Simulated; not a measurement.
Phonons of a relaxed structure of HfN by density-functional perturbation theory (low response-accuracy setting, no LO–TO term) at Γ and zone-boundary points with q components 0 or ½ of the primitive reciprocal vectors. Method: PBE (plane waves to 420 eV, PAW, scalar-relativistic). Γ-centred k-mesh 14×14×14, Fermi–Dirac smearing 0.05 eV. The values are rounded to 5 cm⁻¹; in metals and narrow-gap cells they move by 10 % and more with mesh and smearing.

```yaml
crystal:
  lattice:
    - [0.00000, 2.27390, 2.27390]
    - [2.27390, 0.00000, 2.27390]
    - [2.27390, 2.27390, 0.00000]
  atoms:
    - { symbol: N, position: [0.00000, 0.00000, 0.00000] }
    - { symbol: Hf, position: [0.50000, 0.50000, 0.50000] }
```

Space group Fm-3m (No. 225), rock salt type.

**Question.** Are there soft modes? Where, and how strong?

**Answer.** No instability shows at these points (nothing beyond 15i cm⁻¹, the threshold used here). Other wavevectors were not sampled, so this does not prove stability.

**Question.** Give the phonon wavenumbers.

**Answer.** 
```
q            wavenumbers (cm⁻¹; i marks imaginary)
-----------  -------------------------------------
Γ                                 0 (×3), 485 (×3)
L (½, 0, 0)           115 (×2), 130, 480, 510 (×2)
X (½, ½, 0)           140 (×2), 160, 455, 480 (×2)
```

The run was not spin-polarised, which suits HfN, a non-magnetic metal. The odd number of electrons in its primitive cell leaves a band partly filled and does not imply a magnetic moment.
